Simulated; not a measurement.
Here is an unrelaxed guess for CsSbO3.

```yaml
crystal:
  lattice:
    - [4.09758, 0.00000, 0.00000]
    - [-2.04879, 3.54861, 0.00000]
    - [0.00000, 0.00000, 7.39956]
  atoms:
    - { symbol: Cs, position: [0.00000, 0.00000, 0.50000] }
    - { symbol: Sb, position: [0.00000, 0.00000, 0.00000] }
    - { symbol: O, position: [0.50000, 0.00000, 0.00000] }
    - { symbol: O, position: [0.00000, 0.50000, 0.00000] }
    - { symbol: O, position: [0.50000, 0.50000, 0.00000] }
```

Computed with DFT PBE, scalar-relativistic, plane waves, PAW. Plane waves to 420 eV, a k mesh through Γ of 6×6×4 on the computed 5-atom cell and Gaussian smearing (0.10 eV); no spin polarisation.

Formation energies are uncorrected and refer to the elements' standard structures at the same level (O₂ as a molecule).

Task: What does a single point on this coarse mesh give?

Result: The pressure is 19.7 GPa (the mean over three directions, positive in compression), the largest force is 0.00 eV/Å (symmetry fixes the atoms), and the energy is +0.56 eV/atom against the elements. The shortest distance is 2.05 Å.

Task: How much does it gain on relaxing, and where does it end?

Result: Relaxing gains about 0.44 eV/atom (the start's value is from the coarse mesh, so the gain is rough) in 13 ionic steps and ends at +0.13 eV/atom on the finer mesh. The symmetry stays P6/mmm (No. 191). The volume per atom grows by 13.0 %, from 21.5 to 24.3 Å³. The shortest distance goes from 2.05 Å (Sb–O and O–O) to 2.30 Å (Sb–O and O–O). The ratio c/a of the conventional cell changes by a factor of 0.80. Conventional cell: a = 4.600 Å, c = 6.634 Å. Around Cs lie 2 Sb at 3.32 Å; around Sb lie 6 O at 2.30 Å and 2 Cs at 3.32 Å; around O lie 2 Sb at 2.30 Å and 4 O at 2.30 Å.

The last run used a 12×12×6 mesh (in the run's order of axes) for its 5-atom cell and Gaussian smearing of 0.10 eV. These runs have no spin–orbit coupling, which can matter for Sb. The relaxation can't lower the symmetry of the start. A structure relaxed within its symmetry needn't be a true minimum.

Wall-clock times with 5 atoms in the input, where recorded: PBE single point, 3.4 s; PBE cell relaxation (2 runs), 29 to 69 s each. They ran on one thread of Arm Neoverse V2. Launch command: `dft run input.yaml --threads 1 --pin off --max-ram 2048MiB --backend cpu --events-out ev --progress --plain --runs-dir out`. Each time covers all that its run computed. The hosts were shared with other jobs. The program was a development build.
